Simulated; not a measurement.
HfO$_{2}$: frozen-core PAW against all-electron methods

```yaml
crystal:
  lattice:
    - [0.00000, 2.55750, 2.53193]
    - [2.55750, 0.00000, 2.53193]
    - [2.55750, 2.55750, 0.00000]
  atoms:
    - { symbol: Hf, position: [0.00000, 0.00000, 0.00000] }
    - { symbol: O, position: [0.25000, 0.25000, 0.25000] }
    - { symbol: O, position: [0.75000, 0.75000, 0.75000] }
```

Atoms are numbered in the order listed.

The conventional cell has a = 3.617 Å, b = 3.617 Å, c = 5.064 Å, α = 90.00°, β = 90.00°, γ = 90.00°. Hf (atom 1) is surrounded by 8 O at 2.21 Å. Around O (atom 2) lie 4 Hf at 2.21 Å and 2 O at 2.53 Å.

The cell comes from COD entry 9009016, which wasn't checked; take it as a given geometry. The listed cell was then made from it by scaling, straining or moving an atom.

Spin–orbit coupling is left out, though it moves levels of the heavy atoms by tenths of an eV or more.

Levels of theory: DFT, LDA, PAW with the program's default frozen-core files, scalar-relativistic; DFT, LDA, all-electron PAW with datasets made for the crystal, scalar-relativistic; DFT, LDA, all-electron LAPW, scalar-relativistic.

For PAW: a Γ-centred 8×8×8 k mesh, Fermi–Dirac smearing of 0.01 eV, cutoff 420 eV, no spin polarisation; the PAW files were made with PBE, and the program remakes their frozen cores for this functional. The crystal-made all-electron datasets (AE datasets) take a cutoff of 440 eV at this cell. LAPW targets a basis error of 1 meV/atom. The runs share mesh, smearing and spin set-up. Plane-wave (PAW) pressures include the program's estimate of the Pulay term.

Stress and pressure are positive in compression.

Spin–orbit coupling is left out, which moves gradients at and beside heavy atoms by some per cent and at worst by a factor of two.

| quantity | PAW | AE datasets | LAPW |
| --- | --- | --- | --- |
| pressure (GPa) | -14.39 | -14.30 | -14.30 |
| stress xx (GPa) | -15.90 | -15.81 | -15.81 |
| stress zz (GPa) | -11.36 | -11.27 | -11.27 |
| band gap (eV) | 3.456 | 3.449 | 3.449 |
| largest principal field gradient Vzz at Hf1 (10²¹ V/m²) | 1.19 | 1.18 | – |
| largest principal field gradient Vzz at O2 (10²¹ V/m²) | -0.35 | -0.35 | – |

PAW's pressure differs from the LAPW value by -0.09 GPa. Datasets made for the crystal and LAPW share parts of one code, so their agreement isn't an independent check.

Time and hardware: 3 timed runs behind this (inputs of 3 atoms) took 4.6 to 42 s of wall time each, on one thread of Arm Neoverse V1. Launch command: `dft run input.yaml --threads 1 --pin off --max-ram 4096MiB --backend cpu --events-out ev --progress --plain --runs-dir out`. The hosts were shared, so the times are rough. The program was a development build.
